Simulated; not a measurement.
Input file for the program:

Input:
```yaml
crystal:
  lattice:
    - [-3.1876975706, 3.1876975706, 4.556397438]
    - [3.1876975706, -3.1876975706, 4.556397438]
    - [3.1876975706, 3.1876975706, -4.556397438]
  atoms:
    - { symbol: K, position: [0.4992513144, 0.4992513144, 0.0] }
    - { symbol: Cs, position: [0.2426252404, 0.7426252404, 0.5] }
    - { symbol: Cs, position: [0.7426252404, 0.2426252404, 0.5] }
    - { symbol: Zr, position: [0.9828567959, 0.9828567959, 0.0] }
    - { symbol: O, position: [0.7791713298, 0.7791713298, 0.0] }
    - { symbol: F, position: [0.7828682711, 0.2329290609, 0.0] }
    - { symbol: F, position: [0.2329290609, 0.2329290609, 0.4500607898] }
    - { symbol: F, position: [0.2329290609, 0.7828682711, 0.0] }
    - { symbol: F, position: [0.7828682711, 0.7828682711, 0.5499392102] }
    - { symbol: F, position: [0.2218654151, 0.2218654151, 0.0] }
kpoints:
  mp_grid: { grid: [6, 6, 6] }
basis: { xc_grid: 2 }
hamiltonian:
  xc: lda
  pseudopotentials: { kind: paw }
scf:
  occupations: { method: gaussian, width: 0.01 }
relax:
  f_tol: 0.002
  max_steps: 60
  cell: { stress_tol: 0.015 }
output: { eigenvalues: true }
```

Output (shortened):

```
Pseudopotential: K, paw, valence charge 9
Pseudopotential: Cs, paw, valence charge 9
Pseudopotential: Zr, paw, valence charge 12
Pseudopotential: O, paw, valence charge 6
Pseudopotential: F, paw, valence charge 7
Functional definition: SPW92
Crystal: 10 atoms, lattice volume = 185.198 Å³
Basis set: ecut = 420 eV, 3679 PW (Γ), exchange–correlation on 90×90×90 points (8 copies of the dense FFT grid, shifted against one another)
Bands: 50, of which v1, the nominal top of the filled ones, is band 40 counted from 1 (39 counted from 0)
Symmetry: 8 space group operations
Space group: I4mm (ITA 107), of the structure as read, at distance tolerance 5.7e-5 Å
k-points: 30 of 216 (time reversal used)
SCF 1 converged in 9 iterations: F = -21122.802065 eV  dr2 = 1.07e-8
relax step   1: F+E_penalty+E_count = -21122.80206534 eV  Δ(F+E_penalty+E_count) = +0.000e0 eV  max|allowed force component| = 1.154e-2 eV/Å  Δτ_max = 0.0000 Å  P = -0.035 GPa  Ω = 185.198 Å³  (9 SCF iters, dr2 threshold 1.00e-7 eV, accepted)
Crystal: 10 atoms, lattice volume = 184.997 Å³
Basis set: ecut = 420 eV, 3663 PW (Γ), exchange–correlation on 90×90×90 points (8 copies of the dense FFT grid, shifted against one another)
SCF 2 converged in 7 iterations: F = -21122.802801 eV  dr2 = 3.29e-10
relax step   2: F+E_penalty+E_count = -21122.80280084 eV  Δ(F+E_penalty+E_count) = -7.355e-4 eV  max|allowed force component| = 1.642e-2 eV/Å  Δτ_max = 0.0043 Å  P = +0.008 GPa  Ω = 184.997 Å³  energy of the carried Pulay correction = +6.873e-4 eV  (7 SCF …
Crystal: 10 atoms, lattice volume = 185.044 Å³
SCF 3 converged in 6 iterations: F = -21122.802651 eV  dr2 = 1.33e-9
relax step   3: F+E_penalty+E_count = -21122.80265130 eV  Δ(F+E_penalty+E_count) = +1.495e-4 eV  max|allowed force component| = 5.712e-3 eV/Å  Δτ_max = 0.0012 Å  P = +0.001 GPa  Ω = 185.044 Å³  energy of the carried Pulay correction = +5.258e-4 eV  (6 SCF …
Crystal: 10 atoms, lattice volume = 185.047 Å³
SCF 4 converged in 5 iterations: F = -21122.802641 eV  dr2 = 2.37e-10
relax step   4: F+E_penalty+E_count = -21122.80264138 eV  Δ(F+E_penalty+E_count) = +9.928e-6 eV  max|allowed force component| = 2.372e-3 eV/Å  Δτ_max = 0.0002 Å  P =  0.000 GPa  Ω = 185.047 Å³  energy of the carried Pulay correction = +5.149e-4 eV  (5 SCF …
Crystal: 10 atoms, lattice volume = 185.046 Å³
SCF 5 converged in 6 iterations: F = -21122.802643 eV  dr2 = 7.58e-11
relax step   5: F+E_penalty+E_count = -21122.80264348 eV  Δ(F+E_penalty+E_count) = -2.107e-6 eV  max|allowed force component| = 1.811e-4 eV/Å  Δτ_max = 0.0002 Å  P =  0.000 GPa  Ω = 185.046 Å³  energy of the carried Pulay correction = +5.166e-4 eV  (6 SCF …
Crystal: 10 atoms, lattice volume = 185.046 Å³
SCF 6 converged in 4 iterations: F = -21122.802089 eV  dr2 = 5.37e-12
relax step   6: F+E_penalty+E_count = -21122.80208914 eV  Δ(F+E_penalty+E_count) = +5.543e-4 eV  max|allowed force component| = 2.266e-4 eV/Å  Δτ_max = 0.0000 Å  P = -0.005 GPa  Ω = 185.046 Å³  stress off target by 1.14e-2 GPa  SCF on the basis re-selected at …
SCF converged after 4 iterations
Stability not checked: this state was not tested for a lower state beside it, because too few of the mixer's solves of this state at the end of the SCF gave a …
Free energy (F): -21122.802089 eV
Harris-Foulkes:  -21122.802089 eV  (|F-HF|=7.28e-12)
Internal energy: -21122.802089 eV  (E = F + TS)
E sigma→0 (E₀):  -21122.802089 eV
Fermi energy:    7.057942 eV
--- Per-component energies (eV) ---
  E_band       = -476.456674
  E_kinetic    = 2080.848691
  E_local      = -5717.494899  (includes V_loc(G=0)·N_el)
  E_nonlocal   = 589.100661
  E_hartree    = 2156.781160
  E_xc         = -1106.866700
  E_vxc        = -1212.354681  (∫ρ·V_xc dr)
  E_paw        = -14480.820123  (= ΣΔE_a)
  E_vpaw       = -530.131339  (= ΣTr[D̂ρ^β])
  E_aug_tail   = 0.012659  (compensation charges beyond the density's cutoff)
  E_ewald      = -4646.195732
  E_core_change = 1.832193  (= ΣΔE_core)
  E_smearing   =  0.000000  (= −TS)
  E_closure    =  0.000000  (closes the sum)
  Σ components = -21122.802089   (vs F -21122.802089, Δ=0.00e0)
--- Forces (eV/Å), atoms counted from 1 ---
  atom   1  K      0.00000000     0.00000000    -0.00001271
  atom   2  Cs     0.00000000     0.00000000     0.00008116
  atom   3  Cs     0.00000000     0.00000000     0.00008116
  atom   4  Zr     0.00000000     0.00000000    -0.00022661
  atom   5  O      0.00000000     0.00000000     0.00015279
  atom   6  F      0.00005301    -0.00005301    -0.00004875
  atom   7  F      0.00005301     0.00005301    -0.00004875
  atom   8  F     -0.00005301     0.00005301    -0.00004875
  atom   9  F     -0.00005301    -0.00005301    -0.00004875
  atom  10  F      0.00000000     0.00000000     0.00011915
  max |Σ_I F_I| component: 5.46e-8 eV/Å
--- Stress (GPa, compression-positive) ---
       -0.011408       0.000000       0.000000
        0.000000      -0.011408       0.000000
        0.000000       0.000000       0.007486
  P = ⅓ Tr σ = -0.0051 GPa (-0.051 kbar)
--- Band table (eV; the first three rows and the last of 30) ---
  k-point 0: bands = ["-42.1012", "-21.8890", "-20.9766", "-20.9766", "-20.6299", "-16.8942", "-16.8449", "-15.9796", "-15.9796", "-15.7817", "-14.5184", "-14.5051", "-9.2850", "-5.7333", "-5.7333", "-5.5540", "-2.1617", "-1.9840", "-1.9840", "-1.5411", …
  k-point 1: bands = ["-42.1012", "-21.8909", "-20.9768", "-20.9729", "-20.6301", "-16.8992", "-16.8520", "-15.9811", "-15.9630", "-15.7760", "-14.5253", "-14.5121", "-9.2944", "-5.7552", "-5.7333", "-5.5529", "-2.0801", "-1.9159", "-1.8136", "-1.5176", …
  k-point 2: bands = ["-42.1012", "-21.8905", "-20.9772", "-20.9741", "-20.6306", "-16.8818", "-16.8479", "-15.9840", "-15.9767", "-15.7653", "-14.5390", "-14.5261", "-9.3133", "-5.7490", "-5.7330", "-5.5505", "-1.8944", "-1.7680", "-1.4776", "-1.4557", …
  k-point 29: bands = ["-42.1012", "-21.8883", "-20.9774", "-20.9774", "-20.6320", "-16.8581", "-16.8429", "-15.9825", "-15.9825", "-15.7747", "-14.5525", "-14.5474", "-9.2841", "-5.7325", "-5.7325", "-5.5407", "-1.6488", "-1.6488", "-1.5972", "-1.2887", …
--- Relaxed structure (5 steps of the walk, 5 accepted, 1 SCFs on fresh bases) ---
  F+E_penalty+E_count = -21122.80208914 eV   max|allowed force component| = 2.266e-4 eV/Å   (the final SCF, on the basis selected at the relaxed cell)
  cell:  # Å, volume = 185.0465 Å³
    - [-3.1869625140086475, 3.1869625140086475, 4.554774830718455]
    - [3.1869625140086475, -3.1869625140086475, 4.554774830718455]
    - [3.1869625140086475, 3.1869625140086475, -4.554774830718455]
  atoms:
    - { symbol: K, position: [0.4992969906538717, 0.4992969906538717, 0.0] }
    - { symbol: Cs, position: [0.24298679300525627, 0.7429867930052563, 0.5] }
    - { symbol: Cs, position: [0.7429867930052563, 0.24298679300525627, 0.5] }
    - { symbol: Zr, position: [0.9827190752166576, 0.9827190752166576, 0.0] }
    - { symbol: O, position: [0.7789342934281828, 0.7789342934281828, 0.0] }
    - { symbol: F, position: [0.7827843461138421, 0.23291430458073348, 0.0] }
    - { symbol: F, position: [0.23291430458073356, 0.23291430458073356, 0.45012995846689147] }
    - { symbol: F, position: [0.23291430458073348, 0.7827843461138421, 0.0] }
    - { symbol: F, position: [0.782784346113842, 0.782784346113842, 0.5498700415331085] }
    - { symbol: F, position: [0.22166875330162372, 0.22166875330162372, 0.0] }
```

Cost: about 4 core-minutes (a rough figure) on shared cores.

The first step of the workflow began from a Materials Project structure, measured or hypothetical; the Crystallography Open Database copy checked does not list it. Its standing as an ambient phase is unchecked. The LDA relaxation kept the symmetry of its start; whether a distortion lowers the energy is not shown. The run is not spin-polarised. Spin–orbit coupling is left out wherever it is not named.

Potentials: the later of the program's two PAW sets.

The program is a plane-wave DFT code.
